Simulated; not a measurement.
MgTe in space group P4_2/mmc (No. 131; Mg on 2c, Te on 2e), the unnamed program at the PBE level (PAW), all energies at zero smearing, with the estimated change up to a 700 eV cutoff added, with one set of potentials and settings (totals compare only within such a set). Cell of 4 atoms (2 Mg, 2 Te): -17809.642 eV.

```csv
element,reference phase,E (eV/atom)
Mg,"P6_3/mmc, 2 atoms in the cell",-1923.8026
Te,"P3_221, 3 atoms in the cell",-6979.9590
```

Formation energy per atom, worked out: (-17809.642 − 2×(-1923.8026) − 2×(-6979.9590))/4 = -0.530 eV/atom (-51 kJ per mol of atoms), at 0 K, without zero-point energy or fitted corrections.

A made-up cell: these elements were put on the sites of a structure type; neither database checked (COD, Materials Project) lists it. COD files the formula under space group No. 186, so this cell is another polymorph or a model. Its standing as an ambient phase is unchecked. The PBE relaxation kept the symmetry of its start; its stability against distortions is not shown here. The references are the lowest solids computed at this level, not always the standard phases. Scalar-relativistic: spin–orbit coupling is off unless named, which matters more the heavier the elements.

Potentials: the later of the program's two PAW sets.
